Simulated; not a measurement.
Input:

Input:
```yaml
crystal:
  lattice:
    - [6.3069740358, 0.0, 0.0]
    - [0.0, 6.3069740358, 0.0]
    - [0.0, 0.0, 6.3069740358]
  atoms:
    - { symbol: Zn, position: [0.5, 0.5, 0.0] }
    - { symbol: Zn, position: [0.0, 0.5, 0.5] }
    - { symbol: Zn, position: [0.0, 0.0, 0.0] }
    - { symbol: Zn, position: [0.5, 0.0, 0.5] }
    - { symbol: Se, position: [0.1083085893, 0.8916914107, 0.3916914107] }
    - { symbol: Se, position: [0.8916914107, 0.1083085893, 0.6083085893] }
    - { symbol: Se, position: [0.3916914107, 0.1083085893, 0.8916914107] }
    - { symbol: Se, position: [0.6083085893, 0.8916914107, 0.1083085893] }
    - { symbol: Se, position: [0.6083085893, 0.6083085893, 0.6083085893] }
    - { symbol: Se, position: [0.3916914107, 0.3916914107, 0.3916914107] }
    - { symbol: Se, position: [0.8916914107, 0.3916914107, 0.1083085893] }
    - { symbol: Se, position: [0.1083085893, 0.6083085893, 0.8916914107] }
kpoints:
  mp_grid: { grid: [5, 5, 5] }
hamiltonian:
  xc: r2scan
  pseudopotentials: { kind: paw }
scf:
  occupations: { method: gaussian, width: 0.01 }
relax:
  f_tol: 0.01
  max_steps: 60
  cell: { stress_tol: 0.008 }
output: { eigenvalues: true }
```

Output (shortened):

```
Pseudopotential: Zn, paw, valence charge 12
Pseudopotential: Se, paw, valence charge 16
Functional definition: r2SCAN
Crystal: 12 atoms, lattice volume = 250.878 Å³
Basis set: ecut = 500 eV, 6403 PW (Γ), exchange–correlation on 192×192×192 points (64 copies of the dense FFT grid, shifted against one another)
Bands: 106, of which v1, the nominal top of the filled ones, is band 88 counted from 1 (87 counted from 0)
Symmetry: 24 space group operations
Space group: Pa-3 (ITA 205), of the structure as read, at distance tolerance 6.3e-5 Å
k-points: 11 of 125
SCF iter   1: F=—  HF=-57132.864133 eV  |F-HF|=—  |Δ(HF+E_count)|=         —  Δρ=1.33e-2  dr2=2.06e-1  dr2_τ=2.80e-2  ethr=1.77e-3  ⟨swp⟩=6.0  Hψ=4436  notcnv=0  defer=7
preconditioner: auto → Resta (q_TF=auto, 2.572 Å⁻¹)
SCF iter   2: F=—  HF=-57132.881944 eV  |F-HF|=—  |Δ(HF+E_count)|=   1.78e-2  Δρ=3.19e-3  dr2=2.16e-2  dr2_τ=9.31e-4  ethr=1.17e-4  ⟨swp⟩=2.0  Hψ=1857  notcnv=0  defer=123
SCF iter   3: F=—  HF=-57132.879577 eV  |F-HF|=—  |Δ(HF+E_count)|=   2.37e-3  Δρ=3.33e-3  dr2=1.50e-2  dr2_τ=8.14e-5  ethr=1.22e-5  ⟨swp⟩=2.0  Hψ=1558  notcnv=0  defer=123
SCF iter   4: F=—  HF=-57132.879204 eV  |F-HF|=—  |Δ(HF+E_count)|=   3.73e-4  Δρ=4.08e-4  dr2=3.61e-4  dr2_τ=1.11e-5  ethr=8.53e-6  ⟨swp⟩=2.0  Hψ=1558  notcnv=0  defer=123
SCF iter   5: F=—  HF=-57132.879445 eV  |F-HF|=—  |Δ(HF+E_count)|=   2.41e-4  Δρ=2.08e-4  dr2=8.27e-5  dr2_τ=2.23e-6  ethr=2.05e-7  ⟨swp⟩=3.0  Hψ=2011  notcnv=0  defer=123
SCF iter   6: F=—  HF=-57132.879463 eV  |F-HF|=—  |Δ(HF+E_count)|=   1.74e-5  Δρ=5.06e-5  dr2=4.77e-6  dr2_τ=7.87e-8  ethr=4.70e-8  ⟨swp⟩=3.0  Hψ=2011  notcnv=0  defer=123
SCF iter   7: F=—  HF=-57132.879466 eV  |F-HF|=—  |Δ(HF+E_count)|=   3.53e-6  Δρ=1.17e-5  dr2=4.25e-7  dr2_τ=1.72e-8  ethr=2.71e-9  ⟨swp⟩=2.0  Hψ=2011  notcnv=0  defer=123
SCF iter   8: F=-57132.879466 eV  HF=-57132.879466 eV  |F-HF|=4.19e-9  |Δ(HF+E_count)|=   7.01e-8  Δρ=3.24e-6  dr2=3.20e-8  dr2_τ=3.19e-10  ethr=5.68e-11  ⟨swp⟩=9.0  Hψ=5509  notcnv=0
SCF 1 converged in 8 iterations: F = -57132.879466 eV  dr2 = 3.20e-8
relax step   1: F+E_penalty+E_count = -57132.87946634 eV  Δ(F+E_penalty+E_count) = +0.000e0 eV  max|allowed force component| = 9.298e-4 eV/Å  Δτ_max = 0.0000 Å  P = -0.006 GPa  Ω = 250.878 Å³  (8 SCF iters, dr2 threshold 1.00e-7 eV, accepted)
Crystal: 12 atoms, lattice volume = 250.878 Å³
iter 1 solved again at ethr=2.53e-9 eV; its pass at ethr=3.10e-3 eV (dr2=4.46e-6 eV) is discarded
SCF iter   1: F=—  HF=-57132.879466 eV  |F-HF|=—  |Δ(HF+E_count)|=         —  Δρ=3.24e-6  dr2=3.21e-8  dr2_τ=3.26e-10  ethr=2.53e-9  ⟨swp⟩=3.2  Hψ=8060  notcnv=0
preconditioner: auto → Resta (q_TF=auto, 2.572 Å⁻¹)
SCF iter   2: F=—  HF=-57132.879466 eV  |F-HF|=—  |Δ(HF+E_count)|=  9.90e-10  Δρ=1.90e-6  dr2=1.16e-8  dr2_τ=2.01e-10  ethr=1.82e-11  ⟨swp⟩=2.0  Hψ=2134  notcnv=0
SCF iter   3: F=—  HF=-57132.879466 eV  |F-HF|=—  |Δ(HF+E_count)|=   4.53e-9  Δρ=9.00e-7  dr2=2.80e-9  dr2_τ=3.53e-11  ethr=6.58e-12  ⟨swp⟩=2.3  Hψ=1434  notcnv=0
SCF iter   4: F=—  HF=-57132.879466 eV  |F-HF|=—  |Δ(HF+E_count)|=   1.16e-9  Δρ=4.40e-7  dr2=2.52e-10  dr2_τ=3.94e-12  ethr=1.59e-12  ⟨swp⟩=2.0  Hψ=1694  notcnv=0
SCF iter   5: F=—  HF=-57132.879466 eV  |F-HF|=—  |Δ(HF+E_count)|=  7.28e-11  Δρ=1.31e-7  dr2=5.90e-11  dr2_τ=6.26e-13  ethr=1.00e-12  ⟨swp⟩=2.0  Hψ=1386  notcnv=0
SCF iter   6: F=-57132.879466 eV  HF=-57132.879466 eV  |F-HF|=7.28e-12  |Δ(HF+E_count)|=  2.91e-11  Δρ=2.49e-8  dr2=1.56e-12  dr2_τ=3.30e-14  ethr=1.00e-12  ⟨swp⟩=4.2  Hψ=5092  notcnv=0
SCF 2 converged in 6 iterations: F = -57132.879466 eV  dr2 = 1.56e-12
relax step   2: F+E_penalty+E_count = -57132.87946635 eV  Δ(F+E_penalty+E_count) = -1.120e-8 eV  max|allowed force component| = 9.194e-4 eV/Å  Δτ_max = 0.0000 Å  P = -0.006 GPa  Ω = 250.878 Å³  stress off target by 5.58e-3 GPa  SCF on the basis re-selected at …
basis re-selected at this cell: Δ(F+E_penalty+E_count) = -1.120e-8 eV, ΔP = +0.000 GPa vs the last step
the relaxation is at rest under the 24 symmetry operations that the run kept from its start: a minimum is not shown …
SCF converged after 6 iterations
Free energy (F): -57132.879466 eV
Harris-Foulkes:  -57132.879466 eV  (|F-HF|=7.28e-12)
Internal energy: -57132.879466 eV  (E = F + TS)
E sigma→0 (E₀):  -57132.879466 eV
Fermi energy:    9.705311 eV
--- Per-component energies (eV) ---
  E_band       = -2945.071802
  E_kinetic    = 1469.742876
  E_local      = -25137.383645  (includes V_loc(G=0)·N_el)
  E_nonlocal   = -2276.214089
  E_hartree    = 12005.698892
  E_xc         = -1278.439377
  E_vxc        = -1054.215384  (∫ρ·V_xc dr)
  E_paw        = -22813.917109  (= ΣΔE_a)
  E_vpaw       = -10.329716  (= ΣTr[D̂ρ^β])
  E_aug_tail   = -0.001933  (compensation charges beyond the density's cutoff)
  E_vtau       = 51.932330  (kinetic-family band-sum trace: ∫τ·v_τ [+ j·A + Jᵃ·Aᵃ] dr)
  E_ewald      = -19087.516444
  E_core_change = -14.848637  (= ΣΔE_core)
  E_smearing   =  0.000000  (= −TS)
  E_closure    = 0.000000  (closes the sum)
  Σ components = -57132.879466   (vs F -57132.879466, Δ=0.00e0)
  [band-id]    e_kinetic+e_local+e_nonlocal+2·e_hartree+e_vxc+e_vpaw+e_augmentation_tail+e_vtau = -2945.071777   (vs E_band -2945.071802, Δ=2.52e-5)
--- Forces (eV/Å), atoms counted from 1 ---
  atom   1  Zn     0.00000000     0.00000000     0.00000000
  atom   2  Zn     0.00000000     0.00000000     0.00000000
  atom   3  Zn     0.00000000     0.00000000     0.00000000
  atom   4  Zn     0.00000000     0.00000000     0.00000000
  atom   5  Se     0.00091938    -0.00091938    -0.00091938
  atom   6  Se    -0.00091938     0.00091938     0.00091938
  atom   7  Se    -0.00091938     0.00091938    -0.00091938
  atom   8  Se     0.00091938    -0.00091938     0.00091938
  atom   9  Se     0.00091938     0.00091938     0.00091938
  atom  10  Se    -0.00091938    -0.00091938    -0.00091938
  atom  11  Se    -0.00091938    -0.00091938     0.00091938
  atom  12  Se     0.00091938     0.00091938    -0.00091938
  max |Σ_I F_I| component: 1.05e-17 eV/Å
--- Stress (GPa, compression-positive) ---
       -0.005579       0.000000       0.000000
        0.000000      -0.005579       0.000000
        0.000000       0.000000      -0.005579
  P = ⅓ Tr σ = -0.0056 GPa (-0.056 kbar)
--- Band table (eV; the first three rows and the last of 11) ---
  k-point 0: bands = ["-39.9199", "-39.9199", "-39.9199", "-39.9195", "-39.8317", "-39.8312", "-39.8312", "-39.8312", "-39.8190", "-39.8190", "-39.8190", "-39.8186", "-39.8186", "-39.8184", "-39.8184", "-39.8184", "-39.7913", "-39.7913", "-39.7913", …
  k-point 1: bands = ["-39.9199", "-39.9199", "-39.9198", "-39.9195", "-39.8317", "-39.8312", "-39.8312", "-39.8312", "-39.8190", "-39.8190", "-39.8190", "-39.8187", "-39.8186", "-39.8184", "-39.8184", "-39.8184", "-39.7913", "-39.7913", "-39.7913", …
  k-point 2: bands = ["-39.9199", "-39.9199", "-39.9197", "-39.9196", "-39.8315", "-39.8314", "-39.8312", "-39.8312", "-39.8189", "-39.8189", "-39.8189", "-39.8188", "-39.8185", "-39.8185", "-39.8185", "-39.8185", "-39.7913", "-39.7913", "-39.7912", …
  k-point 10: bands = ["-39.9198", "-39.9198", "-39.9198", "-39.9197", "-39.8314", "-39.8313", "-39.8313", "-39.8313", "-39.8190", "-39.8190", "-39.8189", "-39.8189", "-39.8184", "-39.8184", "-39.8184", "-39.8184", "-39.7913", "-39.7913", "-39.7913", …
--- Relaxed structure (1 steps of the walk, 1 accepted, 1 SCFs on fresh bases) ---
  F+E_penalty+E_count = -57132.87946635 eV   max|allowed force component| = 9.194e-4 eV/Å   (the final SCF, on the basis selected at the relaxed cell)
  cell:  # Å, volume = 250.8783 Å³
    - [6.3069740358, 0.0, 0.0]
    - [0.0, 6.3069740358, 0.0]
    - [0.0, 0.0, 6.3069740358]
  atoms:
    - { symbol: Zn, position: [0.5, 0.5, 0.0] }
    - { symbol: Zn, position: [0.0, 0.5, 0.5] }
    - { symbol: Zn, position: [0.0, 0.0, 0.0] }
    - { symbol: Zn, position: [0.5, 0.0, 0.5] }
    - { symbol: Se, position: [0.1083085893, 0.8916914107, 0.3916914107000001] }
    - { symbol: Se, position: [0.8916914107, 0.1083085893, 0.6083085893] }
    - { symbol: Se, position: [0.3916914107000001, 0.1083085893, 0.8916914107] }
    - { symbol: Se, position: [0.6083085893, 0.8916914107, 0.1083085893] }
    - { symbol: Se, position: [0.6083085893, 0.6083085893, 0.6083085893] }
    - { symbol: Se, position: [0.3916914107000001, 0.3916914107000001, 0.3916914107000001] }
    - { symbol: Se, position: [0.8916914107, 0.3916914107000001, 0.1083085893] }
    - { symbol: Se, position: [0.1083085893, 0.6083085893, 0.8916914107] }
```

Cost: about 100 core-seconds (a rough figure) on shared cores.

The workflow started from a Materials Project entry (that database holds measured and hypothetical structures alike); the Crystallography Open Database copy checked does not list it. Whether it is the stable phase at ambient conditions was not checked. The cell was relaxed with r²SCAN under the symmetry of its start; its stability against distortions is not shown here. Scalar-relativistic: spin–orbit coupling is off unless named, which matters more the heavier the elements.

Potentials: the later of the program's two PAW sets.

The program is a plane-wave DFT code.
